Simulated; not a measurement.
Here is the system:

ZnGeP$_{2}$:
```cif
data_Ge2P4Zn2
_chemical_formula_sum 'Ge2 Zn2 P4'
_space_group_name_H-M_alt 'P 1'
_space_group_IT_number 1
_cell_length_a 6.58669
_cell_length_b 6.58669
_cell_length_c 6.58669
_cell_angle_alpha 131.367
_cell_angle_beta 131.367
_cell_angle_gamma 71.231
loop_
_space_group_symop_operation_xyz
  'x, y, z'
loop_
_atom_site_label
_atom_site_type_symbol
_atom_site_fract_x
_atom_site_fract_y
_atom_site_fract_z
_atom_site_occupancy
Ge1 Ge 0.50000 0.50000 0.00000 1
Ge2 Ge 0.25000 0.75000 0.50000 1
Zn1 Zn 0.00000 0.00000 0.00000 1
Zn2 Zn 0.75000 0.25000 0.50000 1
P1 P 0.37500 0.37667 0.50167 1
P2 P 0.62333 0.12500 0.99833 1
P3 P 0.87500 0.87333 0.49833 1
P4 P 0.12667 0.62500 0.00167 1
```

This is the PBEsol-relaxed structure.

All from DFT-PBEsol with PAW potentials, unless another level is named.

Predict the electronic dielectric constant ε∞ (DFPT).

12.3 (xx = yy), 12.5 (zz).

And the Born charges (a third of the trace)?

Ge +2.11, Zn +1.51, P -1.81 e.

Space group I-42d (chalcopyrite). Symmetry was held in the PBEsol relaxation. Scalar-relativistic: spin–orbit coupling is off unless named, which matters more the heavier the elements.

Potentials: the later of the program's two PAW sets.
